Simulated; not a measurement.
HfO2:
```
CELL_PARAMETERS angstrom
      0.00000     2.52226     2.52226
      2.52226     0.00000     2.52226
      2.52226     2.52226     0.00000
ATOMIC_POSITIONS crystal
  Hf 0.00000 0.00000 0.00000
  O  0.75000 0.75000 0.75000
  O  0.25000 0.25000 0.25000
```

Relaxed with PBEsol. Special points in fractions of this cell's reciprocal vectors: Γ (0.000, 0.000, 0.000); X (0.500, 0.000, 0.500); U (0.625, 0.250, 0.625); K (0.375, 0.375, 0.750); L (0.500, 0.500, 0.500); W (0.500, 0.250, 0.750).

Task: List the band energies nearest the valence-band maximum at these points for plane-wave PAW PBEsol with spin–orbit coupling.

Result: In eV from the valence-band maximum; about four levels below and three above (degenerate sets whole), none deeper than 8.9 eV; points with the same levels are listed once.

| k | below | above |
|---|---|---|
| Γ | -0.59 -0.59 -0.59 -0.59 | 3.82 3.82 3.82 3.82 |
| X | -1.60 -1.60 0.00 0.00 | 3.69 3.69 5.45 5.45 |
| U | -1.39 -1.39 -0.35 -0.35 | 4.24 4.24 5.39 5.39 |
| L | -1.98 -1.98 -1.75 -1.75 | 4.44 4.44 4.68 4.68 |
| W | -1.49 -1.49 -0.22 -0.22 | 4.75 4.75 5.11 5.11 |

Space group Fm-3m (fluorite). This is a known high-temperature phase of the composition, computed here at zero pressure and temperature. The cell was relaxed with PBEsol under the symmetry of its start; its stability against distortions is not shown here. No spin polarisation was allowed.

Potentials: the earlier of the program's two PAW sets. The files were generated under PBE; for other functionals the program regenerates the frozen cores, and for LDA and PBEsol the local potential too.
